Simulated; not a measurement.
Input and command of a calculation (plane waves; scalar-relativistic PAW potentials unless the input names others):

```yaml
crystal:
  lattice:
    - [5.8664968569, 0.0, 0.0]
    - [0.0, 5.8664968569, 0.0]
    - [0.0, 0.0, 3.0747032347]
  atoms:
    - { symbol: Sc, position: [0.3200843714, 0.8200843714, 0.0] }
    - { symbol: Sc, position: [0.1799156286, 0.3200843714, 0.0] }
    - { symbol: Sc, position: [0.6799156286, 0.1799156286, 0.0] }
    - { symbol: Sc, position: [0.8200843714, 0.6799156286, 0.0] }
    - { symbol: H, position: [0.0, 0.0, 0.0] }
    - { symbol: H, position: [0.5, 0.5, 0.0] }
    - { symbol: H, position: [0.1351116213, 0.6351116213, 0.5] }
    - { symbol: H, position: [0.3648883787, 0.1351116213, 0.5] }
    - { symbol: H, position: [0.8648883787, 0.3648883787, 0.5] }
    - { symbol: H, position: [0.6351116213, 0.8648883787, 0.5] }
basis:
  ecutwfc: 420
kpoints:
  mp_grid: { grid: [6, 6, 12] }
hamiltonian:
  xc: pbe
scf:
  occupations: { method: gaussian, width: 0.1 }
  max_iter: 100
output:
  forces: true
  eigenvalues: true
  stress: true
total_charge: 6
```

```bash
dft run input.yaml --threads 1 --pin off --max-ram 2560MiB --backend cpu --events-out ev --progress --plain --runs-dir out
```

Abridged log:
```
Basis set: ecut = 420 eV, 2055 PW (Γ), exchange–correlation on 80×80×48 points (8 copies of the dense FFT grid, shifted against one another)
Bands: 32, of which v1, the nominal top of the filled ones, is band 22 counted from 1 (21 counted from 0)
Symmetry: 16 space group operations
k-points: 70 of 432
SCF iter   1: F=—  HF=-8715.731707 eV  |F-HF|=—  |Δ(HF+E_count)|=         —  Δρ=2.60e-1  dr2=8.18e1  ethr=1.77e-3  ⟨swp⟩=4.5  Hψ=7854  notcnv=0
SCF iter   2: F=—  HF=-8697.439425 eV  |F-HF|=—  |Δ(HF+E_count)|=    1.83e1  Δρ=6.94e-2  dr2=6.21e0  ethr=1.77e-3  ⟨swp⟩=4.2  Hψ=5985  notcnv=0  defer=174
SCF iter   3: F=—  HF=-8696.355310 eV  |F-HF|=—  |Δ(HF+E_count)|=    1.08e0  Δρ=2.55e-2  dr2=8.84e-1  ethr=1.77e-3  ⟨swp⟩=3.6  Hψ=5332  notcnv=0  defer=228
SCF iter   4: F=—  HF=-8696.315471 eV  |F-HF|=—  |Δ(HF+E_count)|=   3.98e-2  Δρ=6.16e-3  dr2=3.21e-2  ethr=1.77e-3  ⟨swp⟩=4.6  Hψ=4620  notcnv=0  defer=232
SCF iter   5: F=—  HF=-8696.329763 eV  |F-HF|=—  |Δ(HF+E_count)|=   1.43e-2  Δρ=1.39e-3  dr2=2.57e-3  ethr=7.29e-5  ⟨swp⟩=2.1  Hψ=3001  notcnv=0  defer=171
automatic band count: iteration 5 solves 31 bands in place of 32: the levels show a gap, and the empty bands left out lie too high to hold charge; the band table lists the bands solved (type scf.n_extra_bands for more)
SCF iter   6: F=—  HF=-8696.331251 eV  |F-HF|=—  |Δ(HF+E_count)|=   1.49e-3  Δρ=4.21e-4  dr2=2.08e-4  ethr=5.83e-6  ⟨swp⟩=2.0  Hψ=2431  notcnv=0  defer=171
SCF iter   7: F=—  HF=-8696.331436 eV  |F-HF|=—  |Δ(HF+E_count)|=   1.84e-4  Δρ=1.26e-4  dr2=1.85e-5  ethr=4.74e-7  ⟨swp⟩=2.0  Hψ=3193  notcnv=0  defer=171
SCF iter   8: F=—  HF=-8696.331428 eV  |F-HF|=—  |Δ(HF+E_count)|=   7.92e-6  Δρ=4.89e-5  dr2=4.43e-6  ethr=4.21e-8  ⟨swp⟩=2.1  Hψ=3353  notcnv=0  defer=171
SCF iter   9: F=—  HF=-8696.331427 eV  |F-HF|=—  |Δ(HF+E_count)|=   7.01e-7  Δρ=2.26e-5  dr2=8.77e-7  ethr=1.01e-8  ⟨swp⟩=2.0  Hψ=2359  notcnv=0  defer=171
SCF iter  10: F=-8696.331427 eV  HF=-8696.331427 eV  |F-HF|=2.59e-9  |Δ(HF+E_count)|=   2.80e-7  Δρ=2.08e-6  dr2=5.10e-9  ethr=2.27e-10  ⟨swp⟩=10.7  Hψ=12015  notcnv=0
SCF 1 converged in 10 iterations: F = -8696.331427 eV  dr2 = 5.10e-9
SCF converged after 10 iterations
Free energy (F): -8696.331427 eV
Harris-Foulkes:  -8696.331427 eV  (|F-HF|=2.59e-9)
Internal energy: -8696.331427 eV  (E = F + TS)
E sigma→0 (E₀):  -8696.331427 eV
Fermi energy:    7.738746 eV
--- Forces (eV/Å), atoms counted from 1 ---
  atom   1  Sc    -0.14246740    -0.14246740     0.00000000
  atom   2  Sc     0.14246740    -0.14246740     0.00000000
  atom   3  Sc     0.14246740     0.14246740     0.00000000
  atom   4  Sc    -0.14246740     0.14246740     0.00000000
  atom   5  H      0.00000000     0.00000000     0.00000000
  atom   6  H      0.00000000     0.00000000     0.00000000
  atom   7  H     -0.25178496    -0.25178496     0.00000000
  atom   8  H      0.25178496    -0.25178496     0.00000000
  atom   9  H      0.25178496     0.25178496     0.00000000
  atom  10  H     -0.25178496     0.25178496     0.00000000
--- Stress (GPa, compression-positive) ---
       55.896681       0.000000       0.000000
        0.000000      55.896681       0.000000
        0.000000       0.000000      45.208542
  P = ⅓ Tr σ = 52.3340 GPa (523.340 kbar)
```

Question: Find the fault.

Answer: The fault is a net charge on a solid that should be neutral, 6 electrons a cell too few, offset by a uniform background, so that energy and pressure hang on that convention (total_charge: not typed → 6, the first being the value of the sound run). Setting it back cures it. The run converged all the same, with a total energy on another zero, pressure 52.33 GPa (with the neutralising background of the charged cell), largest force 0.356 eV/Å, gap on the mesh 0.78 eV, so convergence alone doesn't show that an input is right. A reference run on usual settings, whose relaxation ended at this geometry, converged, and the end of its own relaxation has pressure 0.00 GPa, largest force 0.001 eV/Å, no gap on the mesh.

Time: 29 s on 1 thread of Intel(R) Xeon(R) Platinum 8259CL CPU @ 2.50GHz (Skylake/Cascade Lake), with other jobs on the host, peak memory 0.53 GiB.